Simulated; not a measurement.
A plane-wave DFT run (scalar-relativistic PAW potentials unless the input names others): input and command.

```yaml
crystal:
  lattice:
    - [3.9429690362, 0.0, 0.0]
    - [-1.9714845181, 3.4147113517, 0.0]
    - [0.0, 0.0, 6.509993781]
  atoms:
    - { symbol: Si, position: [0.6666666667, 0.3333333333, 0.8746386442] }
    - { symbol: Si, position: [0.3333333333, 0.6666666667, 0.3746386442] }
    - { symbol: Ge, position: [0.6666666667, 0.3333333333, 0.5464433491] }
    - { symbol: Ge, position: [0.3333333333, 0.6666666667, 0.0464433491] }
basis:
  precision: f64
kpoints:
  mp_grid: { grid: [12, 12, 6] }
hamiltonian:
  xc: rpbe
scf:
  occupations: { method: fermi_dirac, width: 0.01 }
  eigensolver: { kind: davidson }
output:
  forces: true
  eigenvalues: true
  stress: true
```

```bash
dft run input.yaml --threads 1 --pin off --max-ram 2560MiB --backend cpu --events-out ev --progress --plain --runs-dir out
```

Abridged log:
```
Pseudopotentials: kind: paw
Pseudopotential: Si, paw, valence charge 4, recommended cutoff 420 eV (normal)
Pseudopotential: Ge, paw, valence charge 14, recommended cutoff 420 eV (normal)
Functional definition: RPBE
Crystal: 4 atoms, lattice volume = 87.651 Å³
Basis set: ecut = 420 eV, 1761 PW (Γ), exchange–correlation on 54×54×90 points (8 copies of the dense FFT grid, shifted against one another)
Bands: 22, of which v1, the nominal top of the filled ones, is band 18 counted from 1 (17 counted from 0)
Symmetry: 12 space group operations
Space group: P63mc (ITA 186), of the structure as read, at distance tolerance 4.4e-5 Å
k-points: 76 of 864 (time reversal used)
Initial density: superposition of atomic densities (neutral atoms: chi_scale 0, normalization atom), corrected by the library's trained network
Initial wavefunctions: pseudopotential atomic-orbital guess
Functional: x = rpbe, c = pbe(β = 0.06672455)
SCF iter   1: F=—  HF=-9877.695016 eV  |F-HF|=—  |Δ(HF+E_count)|=         —  Δρ=2.28e-3  dr2=5.15e-3  ethr=1.77e-3  ⟨swp⟩=8.7  Hψ=7275  notcnv=0
SCF iter   2: F=—  HF=-9877.695259 eV  |F-HF|=—  |Δ(HF+E_count)|=   2.43e-4  Δρ=1.29e-3  dr2=1.86e-3  ethr=1.43e-5  ⟨swp⟩=5.0  Hψ=4877  notcnv=0  defer=99
SCF iter   3: F=—  HF=-9877.695743 eV  |F-HF|=—  |Δ(HF+E_count)|=   4.85e-4  Δρ=3.78e-4  dr2=1.19e-4  ethr=3.20e-7  ⟨swp⟩=3.2  Hψ=8182  notcnv=0  defer=9
SCF iter   4: F=—  HF=-9877.695782 eV  |F-HF|=—  |Δ(HF+E_count)|=   3.89e-5  Δρ=1.48e-4  dr2=2.51e-5  ethr=3.20e-7  ⟨swp⟩=3.2  Hψ=4631  notcnv=0  defer=5
SCF iter   5: F=—  HF=-9877.695764 eV  |F-HF|=—  |Δ(HF+E_count)|=   1.79e-5  Δρ=3.53e-5  dr2=1.62e-6  ethr=6.96e-8  ⟨swp⟩=3.2  Hψ=3808  notcnv=0  defer=9
SCF iter   6: F=-9877.695768 eV  HF=-9877.695768 eV  |F-HF|=1.15e-7  |Δ(HF+E_count)|=   3.89e-6  Δρ=7.97e-6  dr2=7.16e-8  ethr=4.49e-9  ⟨swp⟩=3.8  Hψ=3828  notcnv=0  defer=5
SCF 1 converged in 6 iterations: F = -9877.695768 eV  dr2 = 7.16e-8
  Residual-converged pass: ⟨swp⟩=3.9  Hψ=5034  notcnv=0  max |occ|·‖R‖ = 6.7e-6 eV (tolerance 6.7e-6 eV) dr2=8.11e-8  dr2_onsite=2.29e-8  max |Δocc| = 1.8e-9
SCF converged after 6 iterations
Free energy (F): -9877.695768 eV
Harris-Foulkes:  -9877.695768 eV  (|F-HF|=1.15e-7)
Internal energy: -9877.695549 eV  (E = F + TS)
E sigma→0 (E₀):  -9877.695659 eV
Entropy (-TS):   -0.000219 eV (-0.055 meV/atom)
Fermi energy:    7.724363 eV
--- Forces (eV/Å), atoms counted from 1 ---
  atom   1  Si     0.00000000     0.00000000     5.02402270
  atom   2  Si     0.00000000     0.00000000     5.02402270
  atom   3  Ge     0.00000000     0.00000000    -5.02401230
  atom   4  Ge     0.00000000     0.00000000    -5.02401230
--- Stress (GPa, compression-positive) ---
       -3.032101       0.000000       0.000000
        0.000000      -3.032101       0.000000
        0.000000       0.000000      21.136898
  P = ⅓ Tr σ = 5.0242 GPa (50.242 kbar)
```

Apart from outputs and empty bands, the input differs from a reference run on usual settings in scf.occupations.method: "gaussian" → "fermi_dirac"; scf.occupations.width: 0.03 → 0.01; scf.eigensolver.kind: not typed → "davidson"; basis.precision: not typed → "f64"; hamiltonian.xc: "pbe" → "rpbe"; basis.ecutwfc: 420 → not typed. The reference, at the same geometry (not necessarily relaxed), gave pressure 3.37 GPa, largest force 4.925 eV/Å, no gap on the mesh. This run converged in 6 SCF iterations (reference: 7) with a total energy on another zero, pressure 5.02 GPa, largest force 5.024 eV/Å, no gap on the mesh. Its k mesh, for so narrow a smearing in a metal, is looser than usual. The Hamiltonian differs as well, so the change in the result can't be put down to that alone.

It took 5.8 s on 1 thread of AMD EPYC 9R45 96-Core Processor (Zen 5), on a shared host, peak memory 0.38 GiB.